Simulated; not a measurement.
NaCl:
```yaml
crystal:
  lattice:
    - [3.85714, 0.00000, 0.00000]
    - [-1.92857, 3.34038, 0.00000]
    - [0.00000, 0.00000, 6.98530]
  atoms:
    - { symbol: Na, position: [0.66667, 0.33333, 0.25000] }
    - { symbol: Na, position: [0.33333, 0.66667, 0.75000] }
    - { symbol: Cl, position: [0.00000, 0.00000, 0.00000] }
    - { symbol: Cl, position: [0.00000, 0.00000, 0.50000] }
```

x, y and z are the axes in which the lattice vectors are written.

Q: Give the high-frequency dielectric tensor and the Born effective charge tensors of the independent atoms from DFPT, PBEsol in a plane-wave PAW code.

A: 
ε∞:
```
2.53  0.00  0.00
0.00  2.53  0.00
0.00  0.00  2.59
```
Z* of atom 1 (Na), rows: field, columns: displacement, in e:
```
1.08  0.00  0.00
0.00  1.08  0.00
0.00  0.00  1.16
```
Z* of atom 3 (Cl), rows: field, columns: displacement, in e:
```
-1.08   0.00   0.00
 0.00  -1.08   0.00
 0.00   0.00  -1.16
```

Space group P6_3/mmc (NiAs type). The workflow started from a Materials Project entry (that database holds measured and hypothetical structures alike); the Crystallography Open Database copy checked does not list it. It is not the phase usual at ambient conditions (space group No. 225). The PBEsol relaxation kept the symmetry of its start; phonons on a q-mesh show no instability.

Potentials: the later of the program's two PAW sets.
